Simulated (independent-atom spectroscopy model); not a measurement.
## X-ray reflectivity of IrO₂ / C / Hf / TiSi₂ / Al₂O₃

Calculated: specular X-ray reflectivity by Parratt recursion with Névot-Croce roughness and Henke factors; no beam divergence or background; θ is the grazing angle of incidence, not 2θ. Photon energy 8047.8 eV; layers from the top.

```csv
layer,density (g/cm³),thickness (nm),roughness of its top (nm)
IrO₂,10.11,13.9,0.38
C,1.87,2.53,0.84
Hf,12.22,2.09,0.7
TiSi₂,3.85,45.4,0.14
Al₂O₃,3.95,substrate,0.65
```

(θ (°), log₁₀ R): (0.070, -0.01), (0.090, -0.02), (0.110, -0.02), (0.130, -0.02), (0.150, -0.03), (0.170, -0.03), (0.190, -0.04), (0.210, -0.04), (0.230, -0.05), (0.250, -0.05), (0.270, -0.06), (0.290, -0.07), (0.310, -0.08), (0.330, -0.10), (0.350, -0.13), (0.370, -0.16), (0.390, -0.23), (0.410, -0.33), (0.430, -0.47), (0.450, -0.62), (0.470, -0.77), (0.490, -0.95), (0.510, -1.17), (0.530, -1.51), (0.550, -2.02), (0.570, -2.19), (0.590, -1.83), (0.610, -1.52), (0.630, -1.36), (0.650, -1.30), (0.670, -1.31), (0.690, -1.37), (0.710, -1.51), (0.730, -1.74), (0.750, -2.08), (0.770, -2.63), (0.790, -3.00), (0.810, -2.44), (0.830, -2.08), (0.850, -1.87)

The reflectivity stays below one half from 0.41° on. Away from its ends the grid shows 2 minima deeper than 0.02 in log₁₀ R, and log₁₀ R is -1.9 at 0.85°. Above the critical angle this step would barely resolve the fastest fringes.
